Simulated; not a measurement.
Level of theory: DFT PBE, scalar-relativistic, plane waves, PAW. No spin polarisation.

A search for Si2As relaxed 31 candidates briefly (structure types from databases with the species swapped, cells proposed by chemical analogy and random cells on Wyckoff sites, of up to 12 atoms) and refined the best few, then tested the leader with random kicks.

The zero of energy is the elements' standard structures at the same level; no fitted shifts are applied.

Question: Which structure came out lowest?

Answer: Space group R-3m (No. 166), trigonal, a = 3.764 Å, c = 35.759 Å. Si on its first site has 4 Si at 2.33–2.35 Å; around Si on its second site lie 1 Si at 2.35 Å and 3 As at 2.42 Å; around As lie 3 Si at 2.42 Å. It came from a cell proposed by chemical analogy (R-3m). The next of the refined candidates, in P-3m1 (No. 164), is level with it within the noise. Its energy over the elements is −0.038 eV/atom, and it has a gap of 0.86 eV on the mesh. Its phonons weren't computed. With its atoms moved at random it came back.

```cif
data_structure
_symmetry_space_group_name_H-M 'R-3m:H'
_symmetry_Int_Tables_number 166
_cell_length_a 3.7642
_cell_length_b 3.7642
_cell_length_c 35.7593
_cell_angle_alpha 90.000
_cell_angle_beta 90.000
_cell_angle_gamma 120.000
_cell_volume 438.81
loop_
_atom_site_label
_atom_site_type_symbol
_atom_site_symmetry_multiplicity
_atom_site_Wyckoff_symbol
_atom_site_fract_x
_atom_site_fract_y
_atom_site_fract_z
_atom_site_occupancy
Si1 Si 6 c 0.66667 0.33333 0.67825 1
Si2 Si 6 c 0.66667 0.33333 0.74401 1
As1 As 6 c 0.00000 0.00000 0.89257 1
```

It is the lowest that this search found, not a proven ground state; larger cells weren't tried, and a mixture of other phases may lie lower. Weakly bound directions are ill-defined at this level, which has no dispersion term. Kohn–Sham gaps at this level usually fall short of measured ones. The reference form of As is held partly by dispersion forces, which this level lacks. The runs of the search kept here took about 210 CPU minutes on Intel(R) Xeon(R) Platinum 8375C CPU @ 2.90GHz (Ice Lake), a shared host. Some types were kept out of the candidates beforehand, so the set may lack a known form.
